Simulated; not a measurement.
This is a known allotrope of Hf, reached from a generated start. Known forms of Hf include space group No. 194.

The end point of a relaxation of Hf. Computed with PBE (plane waves to 420 eV, PAW, scalar-relativistic).

```cif
data_Hf
_chemical_formula_sum 'Hf1'
_space_group_name_H-M_alt 'P 1'
_space_group_IT_number 1
_cell_length_a 3.07093
_cell_length_b 3.07093
_cell_length_c 3.07093
_cell_angle_alpha 109.471
_cell_angle_beta 109.471
_cell_angle_gamma 109.471
loop_
_space_group_symop_operation_xyz
  'x, y, z'
loop_
_atom_site_label
_atom_site_type_symbol
_atom_site_fract_x
_atom_site_fract_y
_atom_site_fract_z
_atom_site_occupancy
Hf1 Hf 0.00000 0.00000 0.00000 1
```

Task: Determine the symmetry and give the standard cell with its independent sites.

Result: Space group Im-3m (No. 229); a = b = c = 3.546 Å, α = β = γ = 90.00°

```tsv
atom	site	symmetry	x	y	z
Hf	2a	m-3m	0.0000	0.0000	0.0000
```

This is the bcc (W type).

Task: Give the shortest distances between elements (the closest pairs, up to four, under 3.6 Å).

Result: Hf–Hf 3.07 Å.

- Volume per atom: 22.29 Å³
- Band gap: zero (metallic)
- Density of states at the Fermi level: about 1.9 states/eV/atom (0.05 eV Fermi–Dirac broadening, 18×18×18 k-mesh)

No spin polarisation in the result.

The run could not lose the symmetry of its start.
